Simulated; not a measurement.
# Is this Ga7As stable against decomposition?

These are results of DFT PBE, scalar-relativistic, plane waves, PAW, not measurements. All cells share a 420 eV cutoff and Γ-centred k meshes spaced about 0.3 Å⁻¹ or finer (0.25 for metals, 2π included). No spin polarisation.

Formation energies are uncorrected and refer to the elements' standard structures at the same level.

All energies are static (0 K, no zero-point motion). The reference form of As is held partly by dispersion forces, which this level lacks.

The competitors are the elements and 2 reference phases of this chemical system (from databases or known types: Ga3As, GaAs), relaxed at the same level; other known phases may be missing.

The candidate was reached from: a cell proposed by chemical analogy.

```
Ga As
1.0
     4.43335    0.00000    0.00000
     0.00000    5.04188    0.00000
    -0.04556    0.00000    7.44741
Ga As
7 1
Direct
  0.08822 0.00000 0.83485
  0.40104 0.00000 0.34705
  0.58653 0.00000 0.66718
  0.87154 0.50000 0.65586
  0.14136 0.50000 0.35106
  0.37558 0.50000 0.83741
  0.63195 0.50000 0.14695
  0.90379 0.00000 0.15964
```

The lowest competing mixture at this composition:

```tsv
phase	space group	source	share of atoms	ΔE_f (eV/atom)
Ga	-	element	0.7500	-0.0013
GaAs	F-43m (No. 216)	COD	0.2500	-0.352
```

The lowest database cell of Ga (-0.0013) lies slightly below the reference, hence the non-zero entry.

Q: What are the hull's energy here, the candidate's formation energy and its margin?

A: The hull lies at -0.089 eV/atom, the weighted sum of the last column. The candidate has 0.023 eV/atom, which is 112 meV/atom above it. The candidate matches no cell in the subsets of the Crystallography Open Database and the Materials Project at hand. It is metastable at best. Phonons aren't part of this comparison.
